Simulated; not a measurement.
SrTe:
```
SrTe
1.0
    0.00000     3.30346     3.30346
    3.30346     0.00000     3.30346
    3.30346     3.30346     0.00000
Sr Te
1 1
Direct
  0.00000   0.00000   0.00000
  0.50000   0.50000   0.50000
```

Relaxed with PBEsol. Special points in fractions of this cell's reciprocal vectors: Γ (0.000, 0.000, 0.000); X (0.500, 0.000, 0.500); U (0.625, 0.250, 0.625); K (0.375, 0.375, 0.750); L (0.500, 0.500, 0.500); W (0.500, 0.250, 0.750).

Question: List the band energies nearest the valence-band maximum at these points for the unnamed program at the PBEsol level (PAW).

Answer: In eV from the valence-band maximum; about four levels below and three above (degenerate sets whole), none deeper than 8.9 eV; points with the same levels are listed once.

```json
[
 {"k": "Γ", "below": "0.00 0.00 0.00", "above": "2.82 3.21 3.21 3.21"},
 {"k": "X", "below": "-2.04 -0.76 -0.76", "above": "1.57 3.90 4.87"},
 {"k": "U", "below": "-1.85 -1.82 -0.99", "above": "2.71 4.97 5.55"},
 {"k": "L", "below": "-2.96 -1.16 -1.16", "above": "3.79 5.18 5.37 5.37"},
 {"k": "W", "below": "-1.63 -1.63 -1.58", "above": "3.88 3.88 4.49"}
]
```

Space group Fm-3m (rock salt). Symmetry was held in the PBEsol relaxation. Spin–orbit coupling is left out wherever it is not named.

Potentials: the later of the program's two PAW sets.
